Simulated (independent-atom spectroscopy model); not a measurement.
Model calculation of the angle-resolved photoelectron peak ratio of a uniform film on a substrate, with effective attenuation lengths from TPP-2M inelastic mean free paths (nominal band gaps) corrected for elastic scattering by the single-scattering albedo, Dirac-Hartree-Slater cross sections, magic-angle geometry in the dipole approximation. Angles are from the surface normal. Film WSe₂ (8.48 g/cm³) on GaN (6.15 g/cm³), photon energy 5414.7 eV, peaks W 3d5/2 (film) and Ga 2s (substrate).

Attenuation lengths: 4.47 nm for the film peak in the film, 5.03 nm for the substrate peak in the film and 5.36 nm in the substrate.

Task: The model is R = R∞·[1 − exp(−d/(L_f cos θ))]/exp(−d/(L_s cos θ)), with L_f and L_s the lengths of the film and substrate peaks in the film, and R∞ = 1.199 the ratio of the two bulk signals. How thick is the film?

```csv
emission angle (°),film/substrate ratio
0,2.39
10,2.45
20,2.64
30,3.02
40,3.74
45,4.33
50,5.21
55,6.58
```

Result: d = 5.3 nm. At normal emission 1 − exp(−d/L_f) = 0.695 and exp(−d/L_s) = 0.348, which gives R ≈ 2.39.
